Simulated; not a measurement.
Task: In2Au (fluorite or antifluorite type, Fm-3m) is relaxed with DFT-PBE with PAW potentials. What lattice parameters of the conventional cell result?

Result: a = 6.691 Å.

The first step of the workflow began from a Materials Project structure, measured or hypothetical; the Crystallography Open Database files this formula in space group No. 225, but the cells were not matched. Its standing as an ambient phase is unchecked. The PBE relaxation kept the symmetry of its start; whether a distortion lowers the energy is not shown. Spin–orbit coupling is left out wherever it is not named.

Potentials: the later of the program's two PAW sets.
